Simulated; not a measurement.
**Question.** Name crystals whose computed values (the unnamed program at the LDA level (PAW)) fall in these windows: ε∞ 11 to 15; ε0 11 to 15.

**Answer.** 

```
crystal                                                 ε∞    ε0
----------------------------------------------------  ----  ----
WSeS, P-3m1 (W on 2d, Se on 2d, S on 2d)              12.3  12.5
MoSeS, P-3m1 (Mo on 2c, Se on 2d, S on 2d)            13.4  13.7
MoSeS, P-6m2 (Mo on 1c, Mo on 1f, Se on 2h, S on 2i)  13.7  14.0
MoS2, R3m (Mo on 3a, S on 3a, S on 3a)                13.0  13.2
WN2, P-6m2 (W on 1f, N on 2g)                         13.3  13.3
```
Others may fit too.

Standing as an ambient phase not checked: WSeS, P-3m1 (W on 2d, Se on 2d, S on 2d); MoSeS, P-3m1 (Mo on 2c, Se on 2d, S on 2d); MoSeS, P-6m2 (Mo on 1c, Mo on 1f, Se on 2h, S on 2i); WN2, P-6m2 (W on 1f, N on 2g). Weakly bound layers, chains or molecules computed without a dispersion correction, so cells and soft constants are ill determined: WSeS, P-3m1 (W on 2d, Se on 2d, S on 2d); MoSeS, P-3m1 (Mo on 2c, Se on 2d, S on 2d); MoSeS, P-6m2 (Mo on 1c, Mo on 1f, Se on 2h, S on 2i); MoS2, R3m (Mo on 3a, S on 3a, S on 3a). Perhaps ordered models of mixed-site phases: MoSeS, P-6m2 (Mo on 1c, Mo on 1f, Se on 2h, S on 2i). All cells were relaxed under the symmetry of their starts (and spin orders); stability against distortions was not tested throughout. Rows with no word on spin ran without spin polarisation. Scalar-relativistic: spin–orbit coupling is off unless named, which matters more the heavier the elements.

Potentials: the later of the program's two PAW sets.
